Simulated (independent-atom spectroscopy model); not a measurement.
## Microprobe k-ratios of As₂O₅

Material: As₂O₅, density 4.441 g/cm³ (from a DFT-relaxed cell). k-ratios are calculated against notional pure-element standards by Monte Carlo with 8000 tracks; absorption is included, secondary fluorescence is not, and H to Be give no line. Absorption of lines under 1 keV comes from tables that are poor there, so their k-ratios are uncertain by tens of per cent; lines near an edge of the matrix are ill-defined too.

Beam 15 keV at normal incidence, take-off angle 40°.

```
 line  mass share (%)  k-ratio  k / mass fraction  escaping fraction  mean depth (nm)
As Lα            65.2    0.527               0.81               0.66              410
 O Kα            34.8    0.173               0.50               0.28              430
```

Run: 0.42 s of CPU time on 1 thread of Intel(R) Xeon(R) Processor @ 2.60GHz (shared host), peak memory 0.87 GiB. The time includes the standards where they had not yet been cached.
